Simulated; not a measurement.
## Structure search for GdTa2O

Computed with DFT PBE, scalar-relativistic, plane waves, PAW. Settings: cutoff 420 eV, Γ-centred meshes spaced at most about 0.3 Å⁻¹, and about 0.25 Å⁻¹ or finer for metals (2π included), Gaussian smearing. Spin is collinear.

Energies over the elements count from the elements' standard structures at the same level (O₂ as a molecule), with no fitted energy shifts.

Temperature and zero-point effects are left out. Only the structures computed here compete, so a lower one can exist. These runs have no spin–orbit coupling, which can matter for Ta. The 4f shell of Gd is treated without a Hubbard U, which places its levels poorly. Another magnetic order may lie lower.

Invented guesses were relaxed alike, and ends that match in structure, energy and magnetic state were merged. ΔE counts from the first row. Coordination counts Gd or Ta atoms around O (for each partner element, those within 1.25 times its shortest distance or 1.15 times the sum of covalent radii, where it is the nearest in units of that sum or under 1.3). The ends were matched against large subsets of the Crystallography Open Database and the Materials Project, so a missing match doesn't prove that a structure is unreported.

| # | reached from | type and space group | atoms | Å³/atom | coordination | ΔE (meV/atom) | gap on mesh (eV) | moments | in databases |
| --- | --- | --- | --- | --- | --- | --- | --- | --- | --- |
| 1 | Tb2ZnAg type (P4/mmm) | P4/mmm (No. 123) | 4 | 16.9 | O 8 | 0 | 0.00 | parallel, 7.0 μB | no match |
| 2 | random cell | P6/mmm (No. 191) | 4 | 24.3 | O 2 | 1169 | 0.00 | opposed, unequal moments (Gd +6.6, Ta -0.6, O -0.3 μB) | no match |
| 3 | YTmTe2 type (P4/mmm) | P4/mmm (No. 123) | 4 | 18.4 | O 6 | 1341 | 0.00 | parallel, 6.7 μB, with smaller opposite ones on Ta | no match |

The lowest: Space group P4/mmm (No. 123), tetragonal, a = 2.873 Å, c = 8.163 Å. Gd has 4 Gd at 2.87 Å, 8 Ta at 3.32 Å, 4 Gd at 4.06 Å and 2 O at 4.08 Å; Ta has 4 O at 2.50 Å, 5 Ta at 2.87–2.90 Å and 4 Gd at 3.32 Å; O has 8 Ta at 2.50 Å and 4 O at 2.87 Å. Its energy over the elements is −0.11 eV/atom. A negative formation energy is needed for stability but isn't enough: competing phases decide. An observed structure of this formula, if there is one, may be missing.

```yaml
crystal:
  lattice:
    - [2.87345, 0.00000, 0.00000]
    - [0.00000, 2.87345, 0.00000]
    - [0.00000, 0.00000, 8.16338]
  atoms:
    - { symbol: Gd, position: [0.00000, 0.00000, 0.00000] }
    - { symbol: Ta, position: [0.50000, 0.50000, 0.32219] }
    - { symbol: Ta, position: [0.50000, 0.50000, 0.67781] }
    - { symbol: O, position: [0.00000, 0.00000, 0.50000] }
```

The second: Space group P6/mmm (No. 191), hexagonal, a = 5.183 Å, c = 4.180 Å. Gd has 2 O at 2.09 Å, 6 Ta at 2.99 Å and 2 Gd at 4.18 Å; Ta is surrounded by 3 Ta at 2.99 Å and 3 Gd at 2.99 Å; O has 2 Gd at 2.09 Å. Counting Gd or Ta atoms around O, the first has O 8 and the second has O 2. Cells relaxed within their symmetry can be saddle points. Some candidate types were left out of the draw beforehand, so a known form may be missing.
